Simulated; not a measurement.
# Is this As₅S stable against decomposition?

Computed with DFT PBE, scalar-relativistic, plane waves, PAW. All cells share a 420 eV cutoff and Γ-centred k meshes spaced at most about 0.3 Å⁻¹ (about 0.25 or finer for metals, 2π included). No spin polarisation.

Formation energies are uncorrected and refer to the elements' standard structures at the same level.

These are static total energies at zero pressure. Weakly bound directions are ill-defined at this level, which has no dispersion term (AsS P2_1/c). In As5S P-6m2 an odd number of electrons in the primitive cell allows no gap without spin; a larger cell or a magnetic state could open one. The reference forms of As and S are held partly by dispersion forces, which this level lacks.

The competitors are the elements and 5 reference phases of this chemical system (from databases or known types: As2S3, As4S3, As4S5, As8S9, AsS), relaxed at the same level; other known phases may be missing.

The candidate was reached from: Ca5Mg type (P-6m2).

```
CELL_PARAMETERS angstrom
3.64913 0.00000 0.00000
-1.82456 3.16024 0.00000
0.00000 0.00000 10.64885
ATOMIC_POSITIONS crystal
As 0.66667 0.33333 0.82729
As 0.00000 0.00000 0.67330
As 0.66667 0.33333 0.50000
As 0.00000 0.00000 0.32670
As 0.66667 0.33333 0.17271
S 0.00000 0.00000 0.00000
```

Problem. Is it stable, and against what?

Solution. Not stable. Its formation energy is 0.285 eV/atom. The lowest competing mixture at this composition is this:

```json
{"phase": "As", "space group": "-", "source": "element", "share of atoms": "0.6667", "ΔE_f (eV/atom)": "-0.0010"}
{"phase": "AsS", "space group": "P2_1/c (No. 14)", "source": "Materials Project", "share of atoms": "0.3333", "ΔE_f (eV/atom)": "-0.147"}
```

The lowest database cell of As (-0.0010) lies slightly below the reference, hence the non-zero entry.

The mixture lies at -0.050 eV/atom, and the candidate lies 0.33 eV/atom above it. The candidate matches no cell in the subsets of the Crystallography Open Database and the Materials Project at hand. The margin is far too high for a likely synthesis.
